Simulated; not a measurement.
Data:

HfO₂:
```cif
data_Hf2O4
_chemical_formula_sum 'Hf2 O4'
_space_group_name_H-M_alt 'P 1'
_space_group_IT_number 1
_cell_length_a 3.57671
_cell_length_b 3.57671
_cell_length_c 5.18463
_cell_angle_alpha 90.000
_cell_angle_beta 90.000
_cell_angle_gamma 90.000
loop_
_space_group_symop_operation_xyz
  'x, y, z'
loop_
_atom_site_label
_atom_site_type_symbol
_atom_site_fract_x
_atom_site_fract_y
_atom_site_fract_z
_atom_site_occupancy
Hf1 Hf 0.50000 0.50000 0.50000 1
Hf2 Hf 0.00000 0.00000 0.00000 1
O1 O 0.00000 0.50000 0.69901 1
O2 O 0.00000 0.50000 0.19901 1
O3 O 0.50000 0.00000 0.80099 1
O4 O 0.50000 0.00000 0.30099 1
```

This is the HSE06-relaxed structure.

**Question.** All from DFT-HSE06 with PAW potentials, unless another level is named. Predict the gap with spin–orbit coupling.

**Answer.** 6.34 eV (at the special points and the edges found without it).

**Question.** What about the band gap?

**Answer.** 6.33 eV (indirect).

**Question.** Predict the valence-band maximum.

**Answer.** at Z.

Space group P4_2/nmc. This is a known high-temperature phase of the composition, computed here at zero pressure and temperature. Symmetry was held in the HSE06 relaxation; whether a distortion lowers the energy is not shown. The run is not spin-polarised. The hybrid was solved on a coarse mesh, the path and, where they were found, the r²SCAN edge points; its band edges are the extreme levels among these. Scalar-relativistic: spin–orbit coupling is off unless named, which matters more the heavier the elements.

Potentials: the earlier of the program's two PAW sets. The files were generated under PBE; for other functionals the program regenerates the frozen cores, and for LDA and PBEsol the local potential too.
